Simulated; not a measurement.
Values for one crystal, relaxed and computed with PBEsol (plane waves, PAW); other levels are named.

```yaml
volume_per_atom: 12.68 Å³
band_gap: 0.74 eV (indirect)
electron_effective_mass: 1.3, 1.8, 2.4 mₑ (principal values)
smallest_direct_gap_on_the_standard_path: 0.84 eV
Formation energy from the elements (no fitted shifts): -1.20 eV/atom
hole_effective_mass: 1.0, 1.8, 2.5 mₑ (principal values)
```

### Question
Which of these materials gives this?
A) SrZrO3, R3c (Sr on 6a, Zr on 6a, O on 18b)
B) SiO2, P3_221 (Si on 3a, O on 6c)
C) CaTiO3, Pnma (Ca on 4c, Ti on 4b, O on 4c, O on 8d)
D) FeBiO3, Amm2 (Bi on 2b, Fe on 2a, O on 2b, O on 4d)

### Answer
D, FeBiO3, Amm2 (Bi on 2b, Fe on 2a, O on 2b, O on 4d)

The start of the workflow was typed in or built on a structure type; neither database checked (COD, Materials Project) lists it. It is not the phase usual at ambient conditions (space group No. 161). Symmetry was held in the PBEsol relaxation, as lowered by the spin order; whether a distortion lowers the energy is not shown. Spin order of the final state: antiferromagnetic, chosen from 5 collinear starts compared on coarse meshes (ties went to the first, and starts can fall back to one state), not a proven ground state. No Hubbard U is applied. The references are the lowest solids computed at this level, not always the standard phases (solids in place of the gases). Spin–orbit coupling is left out wherever it is not named.

Potentials: the earlier of the program's two PAW sets. The files were generated under PBE; for other functionals the program regenerates the frozen cores, and for LDA and PBEsol the local potential too.
